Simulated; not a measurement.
The relaxed structure here is a generated cell of Hf2Ge: the first start was made by a random draw of sites in a space group, and the end was not matched to a known phase here, so it may be hypothetical.

A relaxed structure of Hf2Ge. Space group P4/mmm (No. 123). Calculation: r2SCAN (plane waves to 500 eV, PAW, scalar-relativistic).

```xyz
3
Lattice="3.6686 0.0000 0.0000 0.0000 3.6686 0.0000 0.0000 0.0000 5.1102" Properties=species:S:1:pos:R:3 pbc="T T T"
Ge     0.0000     0.0000     0.0000
Hf     1.8343     1.8343     0.0000
Hf     0.0000     0.0000     2.5551
```

```json
{
  "volume_per_atom": "22.93 Å³",
  "band_gap": "no gap (metallic)",
  "Density of states at the Fermi level": "about 0.58 states/eV/atom (0.05 eV Fermi–Dirac broadening, 13×13×9 k-mesh)",
  "shortest_distances": "Ge–Hf 2.56 Å",
  "k-mesh": "13×13×9"
}
```

Band energies at high-symmetry points (eV from the Fermi level; labels of this space group; no spin-orbit coupling), from −5 eV up to 3.4 eV:

| point | energies |
|---|---|
| Γ | -3.61 -2.12 -1.65 0.83 0.83 1.11 1.19 1.19 1.79 1.99 |
| X | -2.48 -2.33 -0.86 -0.61 -0.54 2.16 2.39 2.66 |
| M | -2.55 -2.55 -1.89 -1.54 -1.54 0.38 2.90 |
| Z | -1.58 -1.03 -0.15 -0.15 0.02 0.98 1.97 1.97 1.98 |
| R | -4.89 -2.70 -0.54 -0.46 0.57 1.15 |
| A | -3.15 -3.15 -3.12 -0.80 -0.77 -0.77 1.86 |

No spin polarisation in the result.

The run could not lose the symmetry of its start: the end is stationary, and may be a saddle point rather than a minimum.

All atoms sit on sites fixed by symmetry, so only the cell could relax.
